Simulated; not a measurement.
KNbO$_{3}$:
```cif
data_KNbO3
_chemical_formula_sum 'K1 Nb1 O3'
_space_group_name_H-M_alt 'P 1'
_space_group_IT_number 1
_cell_length_a 3.99622
_cell_length_b 3.99622
_cell_length_c 3.99622
_cell_angle_alpha 90.000
_cell_angle_beta 90.000
_cell_angle_gamma 90.000
loop_
_space_group_symop_operation_xyz
  'x, y, z'
loop_
_atom_site_label
_atom_site_type_symbol
_atom_site_fract_x
_atom_site_fract_y
_atom_site_fract_z
_atom_site_occupancy
K1 K 0.00000 0.00000 0.00000 1
Nb1 Nb 0.50000 0.50000 0.50000 1
O1 O 0.00000 0.50000 0.50000 1
O2 O 0.50000 0.50000 0.00000 1
O3 O 0.50000 0.00000 0.50000 1
```

Relaxed with r²SCAN.

### Question
Give the optical modes at the zone centre with their infrared and Raman activity from DFPT, r²SCAN (plane waves, PAW).

### Answer
Transverse frequencies, without the LO–TO term; a row sums one degenerate level.

```
ω (cm⁻¹)  degeneracy  IR ((D/Å)²/amu)  Raman (Å⁴/amu)  activity  symmetry
--------  ----------  ---------------  --------------  --------  --------
218i               3           257.50               0        IR       T1u
192                3             5.61               0        IR       T1u
259                3             0.00               0    silent       T2u
489                3            48.95               0        IR       T1u
```

### Question
How high does the top mode go among those that the LO–TO term moves?

### Answer
794 cm⁻¹ for q along x.

Space group Pm-3m (cubic perovskite). This is a known high-temperature phase of the composition, computed here at zero pressure and temperature. The r²SCAN relaxation kept the symmetry of its start. At this level the phase is dynamically unstable (imaginary phonons). No spin polarisation was allowed.

Potentials: the later of the program's two PAW sets.
